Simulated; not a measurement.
Level of theory: DFT, LDA, scalar-relativistic, no spin polarisation; plane waves to 600 eV with PAW datasets, Γ-centred 8×8×8 mesh, 0.05 eV Gaussian smearing. The datasets are the program's generated set soft_2.

A crystal of composition XSn2, relaxed at this level of theory, gives this pattern between 10° and 80°.

Cu Kα1 powder pattern (kinematic, no thermal factors).
2θ (°) (relative intensity): 20.56 (10), 29.45 (100), 36.01 (54), 41.82 (2), 42.43 (11), 47.18 (28), 47.59 (3), 56.35 (2), 56.84 (29), 60.75 (27), 61.10 (1), 64.74 (10), 69.69 (9), 73.01 (2), 76.37 (6)

Question: Which lattice and cell does the pattern come from?

Answer: Hexagonal, space group P6/mmm (No. 191), a = 4.984 Å, b = 4.984 Å, c = 4.257 Å, α = 90.00°, β = 90.00°, γ = 120.00°. The line positions fix the lattice at most, not the space group, and lines under 1 % of the strongest aren't listed; this is the group of the computed cell.

The calculation on XSn2, where X is one element, gave:

* Band gap: zero (metallic)
* Density of states at the Fermi level: 0.70 states/(eV·atom)
* f electrons (orthogonalised atomic orbitals): X 0.43
* Formation energy from the elements (0 K, uncorrected): -0.57 eV/atom (from white tin)
* Bulk modulus (Birch–Murnaghan): 54 GPa

Sites: X on 1a, Sn on 2d.

Question: Which element is X?
A. Fr
B. Th
C. Ra
D. Ac

Answer: D. X is Ac, so the compound is AcSn2.

The cell came from substitution into a structure type; no database entry of this phase was matched, which doesn't show that none exists.

For elements this heavy, spin–orbit coupling would shift levels and gaps; it isn't included here.

Wall-clock times with 3 atoms in the input, where recorded: LDA fixed-volume relaxation (4 runs), 22 to 24 s each; LDA single point, 34 s. They ran on 4 threads (processor not recorded). The times give a sense of scale, and aren't a controlled comparison. The program was a development build.
